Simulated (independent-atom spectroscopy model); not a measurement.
## Rb₄Sn₂Au₇: calculated X-ray and electron spectroscopy data

Density 8.378 g/cm³ (from a cell in the Crystallography Open Database); formula mass 1960 g/mol; mass fractions Rb 17.4 %, Sn 12.1 %, Au 70.4 %.

**Photoelectron survey.** Peak areas are calculated for a homogeneous solid (computed cross sections, dipole angular factors, TPP-2M paths, tabulated binding energies of the elements, no chemical shifts). The TPP-2M gap parameter is set to 0, which shortens the paths if the solid is an insulator. At this photon energy non-dipole terms are ignored and TPP-2M is extrapolated. Listed are full shells bound by more than 14 eV, with kinetic energy above 150 eV and area above 1 % of the strongest (a doublet is listed only if both partners pass the cuts on binding and kinetic energy, and then whole if its stronger partner passes 1 %); Auger lines and the 2s levels of N, O and F are left out, and shallow levels are bands in real solids.

Conditions: photon energy 2984.3 eV, 60° between source and analyser.

```csv
binding energy (eV),assignment,relative intensity
57.2,Au 5p3/2,5.3
74.2,Au 5p1/2,2.6
83.6,Sn 4p,2.9
83.9,Au 4f7/2,14.2
87.6,Au 4f5/2,11.3
107.2,Au 5s,2.5
112.0,Rb 3d5/2,2.0
113.0,Rb 3d3/2,1.4
137.1,Sn 4s,1.0
239.1,Rb 3p3/2,6.7
248.7,Rb 3p1/2,3.6
326.7,Rb 3s,4.2
335.1,Au 4d5/2,40.0
353.2,Au 4d3/2,28.7
484.9,Sn 3d5/2,6.7
493.2,Sn 3d3/2,4.7
546.3,Au 4p3/2,26.7
642.7,Au 4p1/2,11.9
714.6,Sn 3p3/2,8.9
756.5,Sn 3p1/2,4.6
762.1,Au 4s,9.2
884.7,Sn 3s,3.8
1804.0,Rb 2p3/2,29.1
1864.0,Rb 2p1/2,14.9
2065.0,Rb 2s,9.9
2206.0,Au 3d5/2,100.0
2291.0,Au 3d3/2,65.0
```

**Photon attenuation.** Calculated by the mixture rule from the Elam, Ravel and Sieber tables (narrow beam).

```tsv
hν (keV)	μ/ρ (cm²/g)	half-value layer (mm)	photo (%)	coherent (%)	incoherent (%)
5	637.1	0.00130	98.9	1.1	0.0
7.35	241.2	0.00343	97.8	2.2	0.0
8.048	191.7	0.00432	97.4	2.6	0.0
8.28	178.3	0.00464	97.3	2.7	0.0
40	13.09	0.0632	93.7	5.6	0.8
89.6	5.255	0.157	94.2	3.8	2.0
100	3.972	0.208	93.2	4.2	2.6
122.1	2.400	0.345	90.8	4.9	4.3
300	0.3049	2.71	65.0	7.5	27.5
661.7	0.09618	8.60	29.9	5.3	64.8
```

**Core-loss edges.** Calculated core-loss signals from Born partial cross sections, each subshell integrated from its own tabulated edge; fine structure, white lines and giant resonances are missing. Listed are K, p, d and f edges from 35 to 3200 eV; where a pair is split by more than 0.35 of the window only the lower edge is given, and overlap of windows is ignored.

Conditions: 300 keV beam, collection semi-angle 10 mrad, window 200 eV.

```tsv
edge (eV)	assignment	relative intensity	cross section (b)
57	Au O2,3	100.0	69300
84	Sn N2,3	9.5	23100
84	Au N6,7	93.0	64400
112	Rb M4,5	80.0	97000
239	Rb M2,3	7.4	9000
335	Au N4,5	5.8	4040
485	Sn M4,5	6.7	16400
546	Au N3	1.5	1060
715	Sn M2,3	0.66	1590
1804	Rb L2,3	0.33	403
2206	Au M5	0.36	251
2743	Au M3	0.068	46.8
```

**X-ray fluorescence.** Simulated primary fluorescence of a thick homogeneous sample (Sherman equation, xraylib cascade cross sections); no secondary enhancement or detector response. Only a fixed set of main lines is modelled (Kα, Kβ; from Sc Lℓ, Lη, Lα, Lβ1-4,6,15, Lγ1-3; from Gd Mα and Mβ, which are rough), and Siegbahn partners within 80 eV are merged at their weighted mean. Lines under 1 keV or 0.3 % are left out.

Conditions: 30 keV photons, incidence 90°, take-off 30° from the surface.

```
energy (keV)  assignment  relative intensity  depth (μm)
       2.121    Au Mα1,2                0.57        0.40
       2.203       Au Mβ                0.37        0.44
       3.443    Sn Lα1,2                0.33        0.43
       8.494       Au Lℓ                 1.7         3.3
       9.628      Au Lα2                 4.5         4.4
       9.713      Au Lα1                40.4         4.5
      10.309       Au Lη                0.78         5.2
      11.160      Au Lβ6                0.76         6.2
      11.205      Au Lβ4                 4.7         6.2
      11.443      Au Lβ1                36.3         6.5
      11.583   Au Lβ2,15                12.4         6.7
      11.610      Au Lβ3                 5.9         6.7
      13.375    Rb Kα1,2                37.8         4.8
      13.382      Au Lγ1                 5.3         4.9
      13.709      Au Lγ2                0.99         5.1
      13.807      Au Lγ3                0.97         4.0
      14.958    Rb Kβ1,3                 5.2         4.3
      15.185      Rb Kβ2                0.62         4.4
      25.044      Sn Kα2                52.6          11
      25.271      Sn Kα1               100.0          12
      28.471    Sn Kβ1,3                34.9          14
      29.111      Sn Kβ2                 6.8          15
```

The depth is the 1/e sampling depth of each line in this geometry.
